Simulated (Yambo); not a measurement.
Yambo input for GaAlN2 (space group P3m1, No. 156) under isotropic strain of -0.5 % on all lattice vectors (a = b = 3.1309 Å, c = 5.0727 Å, α = β = 90.00°, γ = 120.00°), on norm-conserving PBE (stringent potentials; Quantum ESPRESSO, 114 Ry, no spin-orbit coupling) wavefunctions on a 15×15×8 mesh:

```
optics
chi
dipoles
kernel
FFTGvecs= 40 Ry
Chimod= "HARTREE"
NGsBlkXd= 4 Ry
% QpntsRXd
 1 | 1 |
%
% BndsRnXd
 5 | 41 |
%
GrFnTpXd= "R"
% EnRngeXd
 0.0 | 20.0 | eV
%
% DmRngeXd
 0.2 | 0.2 | eV
%
CGrdSpXd= 50
ETStpsXd= 161
% LongDrXd
 1.0 | 0.0 | 0.0 |
%
```

First lines of the file o-*.eps_q1_inv_rpa_dyson:

```
Absorption @ Q(1):   1.00000000     0.00000000     0.00000000    [q->0 direction]
#
# [ X ] Hartree size     :   43
# [GEN] GF Energies     : Perdew, Burke & Ernzerhof(X)+Perdew, Burke & Ernzerhof(C)
# [GEN] Green`s Function     : Retarded
#
# [GEN] Gauge     : Length
# [GEN] [r,Vnl] included     : yes
#
#    E[1] [eV]     Im(eps)     Re(eps)     Im(eps_o)     Re(eps_o)
#
     0.000000     0.14900E-14     4.795431     -0.74453E-19     5.082752
     0.125000     0.003462     4.796507     0.003678     5.083895
     0.250000     0.006945     4.799740     0.007379     5.087331
     0.375000     0.010472     4.805150     0.011125     5.093080
     0.500000     0.014066     4.812771     0.014939     5.101177
     0.625000     0.017751     4.822652     0.018848     5.111673
     0.750000     0.021556     4.834857     0.022880     5.124632
     0.875000     0.025511     4.849467     0.027066     5.140139
     1.000000     0.029652     4.866585     0.031442     5.158299
     1.125000     0.034020     4.886335     0.036050     5.179239
     1.250000     0.038664     4.908869     0.040942     5.203116
     1.375000     0.043646     4.934371     0.046178     5.230116
     1.500000     0.049041     4.963065     0.051836     5.260470
     1.625000     0.054947     4.995225     0.058014     5.294456
     1.750000     0.061492     5.031188     0.064842     5.332418
     1.875000     0.068849     5.071373     0.072493     5.374781
     2.000000     0.077263     5.116310     0.081214     5.422083
     2.125000     0.087089     5.166682     0.091361     5.475015
     2.250000     0.098878     5.223381     0.103487     5.534480
     2.375000     0.113529     5.287598     0.118494     5.601679
     2.500000     0.132643     5.360929     0.137982     5.678219
     2.625000     0.159328     5.445358     0.165060     5.766099
     2.750000     0.200124     5.542244     0.206264     5.866697
     2.875000     0.266945     5.645571     0.273491     5.974045
     3.000000     0.355120     5.730074     0.362127     6.063054
     3.125000     0.433105     5.823534     0.441182     6.161431
     3.250000     0.581335     5.936612     0.590981     6.278744
     3.375000     0.769910     5.927470     0.779468     6.273262
     3.500000     0.825274     5.913877     0.834945     6.265945
     3.625000     0.966175     5.969563     0.977021     6.325489
     3.750000     1.087291     5.861026     1.093344     6.222814
     3.875000     1.022391     5.835362     1.028331     6.210548
     4.000000     1.030594     5.967486     1.041882     6.352478
```
(The file goes on to the top of the energy range.) Convergence of the RPA response with its 15×15×8 mesh was not tested.

Geometry strained from the cell relaxed with PBEsol, atoms relaxed again.

The structure is a Materials Project entry; no match was found in the copy of COD used, and its stability was not checked.
